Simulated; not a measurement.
Input:

Cd3As2 (space group Pn-3m)

```
CELL_PARAMETERS angstrom
      6.33312     0.00000     0.00000
      0.00000     6.33312     0.00000
      0.00000     0.00000     6.33312
ATOMIC_POSITIONS crystal
  Cd 0.50000 0.00000 0.50000
  Cd 0.50000 0.00000 0.00000
  Cd 0.50000 0.50000 0.00000
  Cd 0.00000 0.50000 0.00000
  Cd 0.00000 0.50000 0.50000
  Cd 0.00000 0.00000 0.50000
  As 0.25000 0.75000 0.75000
  As 0.75000 0.75000 0.25000
  As 0.75000 0.25000 0.75000
  As 0.25000 0.25000 0.25000
```

E(V) scan at fixed shape, V₀ the volume above. Symmetry pins the atoms to their sites.

Calculation: PBEsol (plane waves to 420 eV, PAW, scalar-relativistic). k mesh 8×8×8 (Γ-centred), Fermi-Dirac smearing 0.05 eV. E stands for the smeared free energy. Compression counts positive. At this level the filled and empty bands of Cd3As2 overlap by about 0.24 eV, so this cell has no gap. Cd3As2 was relaxed with its symmetry unable to fall. This structure of Cd3As2 comes from the Materials Project and wasn't matched to a measured cell, so whether it has been observed is unchecked. The zero of ΔE is the relaxed starting cell.

The scan covers V/V₀ from 0.900 to 1.100 in 9 points.

Q: What is ΔE at V/V₀ = 0.900?

A: 53 meV/atom.

Q: What is ΔE at V/V₀ = 1.100?

A: 36 meV/atom.

Q: What pressure does the cell carry at V/V₀ = 0.900?

A: 7.4 GPa.

(A scan under strain: stresses follow from slopes of the energy per volume, elastic moduli from its curvatures.)
